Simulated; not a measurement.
Simulated powder pattern, Cu Kα, λ = 1.54184 Å (kinematic, ideal powder, no thermal factors, no anomalous dispersion; the 30 strongest lines at most, above 1 %, up to 2θ = 90°):

| 2θ (°) | d (Å) | I/Imax (%) |
|---|---|---|
| 19.09 | 4.649 | 47 |
| 29.58 | 3.020 | 41 |
| 35.34 | 2.540 | 53 |
| 38.74 | 2.325 | 22 |
| 42.24 | 2.140 | 100 |
| 45.11 | 2.010 | 16 |
| 45.19 | 2.006 | 90 |
| 45.68 | 1.986 | 59 |
| 49.93 | 1.827 | 7.1 |
| 50.92 | 1.793 | 98 |
| 59.04 | 1.565 | 22 |
| 59.66 | 1.550 | 4.4 |
| 60.94 | 1.520 | 17 |
| 61.40 | 1.510 | 11 |
| 64.55 | 1.444 | 2.5 |
| 66.14 | 1.413 | 9.6 |
| 71.47 | 1.320 | 14 |
| 74.51 | 1.274 | 2.3 |
| 78.24 | 1.222 | 3.6 |
| 79.19 | 1.210 | 3.8 |
| 79.37 | 1.207 | 15 |
| 81.04 | 1.187 | 17 |
| 82.08 | 1.174 | 13 |
| 83.10 | 1.162 | 2.2 |
| 84.14 | 1.151 | 13 |
| 84.38 | 1.148 | 4.1 |
| 87.43 | 1.116 | 10 |
| 88.41 | 1.106 | 18 |
| 88.71 | 1.103 | 23 |
| 89.05 | 1.099 | 16 |

The pattern belongs to a structure relaxed with plane-wave PAW r²SCAN.

Problem. Which of these materials gives this?
A) AlNi, Cmcm (Al on 4c, Ni on 4c)
B) AlCo, CsCl type
C) Ga, Cmcm (Pearson symbol oS40)
D) AlN, rock salt

Solution. A, AlNi, Cmcm (Al on 4c, Ni on 4c)

Problem. Give the lattice parameters.

Solution. a = 2.640 Å, b = 9.298 Å, c = 3.972 Å.

The start of the workflow was typed in or built on a structure type; neither database checked (COD, Materials Project) lists it. It is not the phase usual at ambient conditions (space group No. 221). Symmetry was held in the r²SCAN relaxation; its stability against distortions is not shown here. The workflow began spin-polarised and lost its moments. Axis ratios of metals converge slowly with the k-mesh, so a and c are less sure than the volume.

Potentials: the earlier of the program's two PAW sets.
